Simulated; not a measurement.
HgSe (zinc blende)

```
HgSe
1.0
    0.00000     3.09183     3.09183
    3.09183     0.00000     3.09183
    3.09183     3.09183     0.00000
Se Hg
1 1
Cartesian
  1.54592   1.54592   1.54592
  0.00000   0.00000   0.00000
```

The slice is a {110} plane (indices of the conventional cell) through the point (0.250, 0.250, 0.250) (fractional), spanned by u = [100] and v = [1 -1 -1] in vectors of this cell: u (4.37 Å) and v (6.18 Å, at 90° to u). It covers one period; positions are fractions (u, v).

The numbers are results of r2SCAN (plane waves to 500 eV, PAW, scalar-relativistic), not measurements. k mesh 9×9×9. Near the nuclei the fields are pseudised (PAW); where an atom keeps semicore shells as valence, they peak there. At this level the bands of HgSe touch or barely overlap. HgSe was relaxed with its symmetry unable to fall. Spin-orbit coupling is left out, though Hg is heavy.

Three fields on this plane, each scaled to ten steps between its own extremes (0 low, 9 high; the total valence density on a logarithmic scale, the potential cut 8 eV below its top; x marks points blanked near nuclei; v = 0 in the bottom row):

Map A
```
|xxxx0588888850xxx|
|xxxx2689999862xxx|
|xxx058999999850xx|
|00257899999987520|
|55688999999998865|
|88899999999999988|
|99999999999999999|
|99999999999999999|
|99999999999999999|
|99999999999999999|
|99999998888999999|
|99999887777889999|
|99998764334678999|
|99987510000157899|
|9987500xxxx005789|
|998630xxxxxx03689|
|98860xxxxxxxx0688|
|88750xxxxxxxx0578|
|55650xxxxxxxx0565|
|001310xxxxxx01310|
|xxx0200xxxx0020xx|
|xxxx1310000130xxx|
|xxxx0454334540xxx|
|xxxx0477777740xxx|
```

Map B
```
|xxxx8754444578xxx|
|xxxx8643223468xxx|
|xxx875421124578xx|
|98875431111345788|
|77654321001234567|
|55543210000123455|
|44332110000112334|
|32221110110111222|
|11111111111111111|
|11111122222211111|
|00012233333322100|
|00112345555432110|
|00123566776653210|
|11235678998765321|
|1234689xxxx986432|
|334579xxxxxx97543|
|44568xxxxxxxx8654|
|55668xxxxxxxx8665|
|77778xxxxxxxx8777|
|988889xxxxxx98888|
|xxx9889xxxx9889xx|
|xxxx8889999888xxx|
|xxxx9777777779xxx|
|xxxx9765555679xxx|
```

Map C
```
|xxxx9841111489xxx|
|xxxx9731001379xxx|
|xxx986200002689xx|
|99986310000136899|
|88753100000013578|
|54421000000001244|
|21100000000000011|
|00000000000000000|
|00000000000000000|
|00000000000000000|
|00000000000000000|
|00000111111110000|
|00001222222221000|
|00012334444332100|
|0012344xxxx443210|
|001234xxxxxx43210|
|21123xxxxxxxx3211|
|54323xxxxxxxx3234|
|88632xxxxxxxx2368|
|999633xxxxxx33699|
|xxx9523xxxx3259xx|
|xxxx8423443248xxx|
|xxxx9632222369xxx|
|xxxx9742112479xxx|
```

**Question.** Assign the maps to these fields: electron localisation function (ELF); valence electron density; electrostatic potential energy of an electron, from the cell's mean.

**Answer.** A is the electrostatic potential energy of an electron, from the cell's mean; B is the valence electron density; C is the electron localisation function (ELF).
